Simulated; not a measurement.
Notes on K$_{4}$HgP$_{2}$

```
CELL_PARAMETERS angstrom
2.81841 1.62721 8.93814
-2.81841 1.62721 8.93814
0.00000 -3.25442 8.93814
ATOMIC_POSITIONS crystal
K 0.38910 0.38910 0.38910
K 0.61090 0.61090 0.61090
Hg 0.00000 0.00000 0.00000
P 0.08830 0.08830 0.08830
P 0.91170 0.91170 0.91170
K 0.20800 0.20800 0.20800
K 0.79200 0.79200 0.79200
```

Method: PBEsol, no spin polarisation; PAW, plane waves to 420 eV, 5×5×5 Γ-centred mesh, cold occupations (width 0.2183 eV), atoms fixed.

Question: Is it stable against the elements?

Answer: -0.38 eV an atom against the elements' usual phases (free molecules for gases, crystals otherwise, with no correction for O₂ or N₂), so it is bound against them; other compounds may still compete. Relaxing would lower it.

Question: Which atom feels the largest force, and which way?

Answer: The largest is on P4 (and as large on other atoms): 0.16 eV/Å, components (0.00, 0.00, 0.16). It makes 180° with the line to a nearest neighbour, Hg3 at 2.37 Å, pointing away from it.

Question: How is the charge shared?

Answer: Bader charges in e: K +0.73, Hg -0.40, P -1.25. In the mean K gives up most and P takes most.

Question: Is there a gap, and of what kind?

Answer: The gap is 0.98 eV, indirect (the least direct gap found is 1.06 eV).

Origin: a database entry at a rescaled volume. 

Run time: the run behind this (7 atoms in its input) took 67 s of wall time on one thread (processor not recorded). The program was a development build.
